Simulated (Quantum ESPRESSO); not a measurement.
Band energies of ZnO

```
ZnO
1.0
    0.00000     2.24307     2.24307
    2.24307     0.00000     2.24307
    2.24307     2.24307     0.00000
O Zn
1 1
Direct
  0.25000   0.25000   0.25000
  0.00000   0.00000   0.00000
```

LDA (Quantum ESPRESSO, PseudoDojo norm-conserving, 84 Ry, without SOC); path ΓXWKΓLUWLK,UX; energies in eV from the valence-band maximum.

| k (1/Å) | point | band 9 | band 10 | band 11 | band 12 | band 13 | band 14 | band 15 | band 16 |
|---|---|---|---|---|---|---|---|---|---|
| 0.00 | Γ | -4.66 | -4.66 | 0.00 | 0.00 | 0.00 | 0.77 | 13.57 | 13.57 |
| 0.32 |  | -4.70 | -4.64 | -0.89 | -0.27 | -0.27 | 2.01 | 12.55 | 13.56 |
| 0.75 |  | -4.82 | -4.56 | -2.08 | -1.25 | -1.25 | 4.14 | 10.34 | 12.94 |
| 1.08 |  | -4.78 | -4.51 | -2.91 | -2.05 | -2.05 | 5.03 | 9.40 | 11.60 |
| 1.40 | X | -4.65 | -4.49 | -3.38 | -2.42 | -2.42 | 5.18 | 9.23 | 11.29 |
| 1.52 |  | -4.62 | -4.49 | -3.43 | -2.47 | -2.40 | 5.29 | 9.23 | 11.27 |
| 1.87 |  | -4.60 | -4.28 | -3.80 | -3.03 | -2.27 | 6.56 | 9.25 | 11.11 |
| 2.10 | W | -4.66 | -4.08 | -3.90 | -3.30 | -2.24 | 7.21 | 9.25 | 11.06 |
| 2.35 |  | -4.67 | -4.17 | -4.15 | -2.99 | -2.07 | 6.92 | 9.02 | 10.71 |
| 2.60 | K | -4.58 | -4.49 | -4.18 | -2.85 | -1.85 | 6.64 | 8.83 | 10.64 |
| 2.70 |  | -4.84 | -4.61 | -4.07 | -2.85 | -1.66 | 7.09 | 8.48 | 10.45 |
| 3.09 |  | -4.71 | -4.53 | -3.29 | -2.24 | -0.86 | 5.97 | 9.43 | 10.31 |
| 3.49 |  | -4.72 | -4.61 | -2.04 | -0.96 | -0.29 | 3.47 | 11.05 | 12.16 |
| 3.78 |  | -4.68 | -4.65 | -0.93 | -0.24 | -0.07 | 1.85 | 12.52 | 13.41 |
| 4.08 | Γ | -4.66 | -4.66 | 0.00 | 0.00 | 0.00 | 0.77 | 13.57 | 13.57 |
| 4.18 |  | -4.66 | -4.66 | -0.21 | -0.01 | -0.01 | 0.98 | 13.40 | 13.59 |
| 4.49 |  | -4.67 | -4.67 | -1.45 | -0.21 | -0.21 | 2.36 | 11.65 | 13.77 |
| 4.89 |  | -4.63 | -4.63 | -3.25 | -0.64 | -0.64 | 4.41 | 9.19 | 13.56 |
| 5.19 |  | -4.57 | -4.57 | -4.20 | -0.86 | -0.86 | 5.51 | 8.09 | 13.28 |
| 5.29 | L | -4.56 | -4.56 | -4.28 | -0.87 | -0.87 | 5.61 | 7.99 | 13.26 |
| 5.62 |  | -4.58 | -4.52 | -4.28 | -1.50 | -1.08 | 6.42 | 7.87 | 11.87 |
| 5.94 |  | -4.60 | -4.60 | -4.16 | -2.57 | -1.56 | 7.13 | 8.23 | 10.63 |
| 6.15 | U | -4.58 | -4.49 | -4.18 | -2.85 | -1.85 | 6.64 | 8.83 | 10.64 |
| 6.35 |  | -4.67 | -4.25 | -4.16 | -2.94 | -2.01 | 6.83 | 8.95 | 10.68 |
| 6.65 | W | -4.66 | -4.08 | -3.90 | -3.30 | -2.24 | 7.21 | 9.25 | 11.06 |
| 6.75 |  | -4.68 | -4.12 | -3.97 | -3.19 | -2.18 | 7.23 | 9.17 | 10.78 |
| 7.04 |  | -4.72 | -4.40 | -4.20 | -2.40 | -1.61 | 7.43 | 8.01 | 10.74 |
| 7.44 |  | -4.57 | -4.54 | -4.28 | -1.13 | -0.96 | 5.95 | 7.95 | 12.58 |
| 7.64 | L | -4.56 | -4.56 | -4.28 | -0.87 | -0.87 | 5.61 | 7.99 | 13.26 |
| 7.72 |  | -4.56 | -4.56 | -4.28 | -0.93 | -0.89 | 5.67 | 7.99 | 13.10 |
| 8.07 |  | -4.59 | -4.52 | -4.26 | -1.87 | -1.22 | 6.89 | 7.80 | 11.31 |
| 8.32 |  | -4.62 | -4.60 | -4.15 | -2.67 | -1.62 | 7.05 | 8.38 | 10.58 |
| 8.50 | K | -4.58 | -4.49 | -4.18 | -2.85 | -1.85 | 6.64 | 8.83 | 10.64 |
| 8.50 | U | -4.58 | -4.49 | -4.18 | -2.85 | -1.85 | 6.64 | 8.83 | 10.64 |
| 8.59 |  | -4.55 | -4.39 | -4.03 | -2.80 | -2.03 | 6.20 | 9.06 | 10.87 |
| 8.99 | X | -4.65 | -4.49 | -3.38 | -2.42 | -2.42 | 5.18 | 9.23 | 11.29 |

The LDA gap is direct, 0.77 eV at Γ.

Geometry relaxed with LDA.

This is not the ordinary phase of the substance.
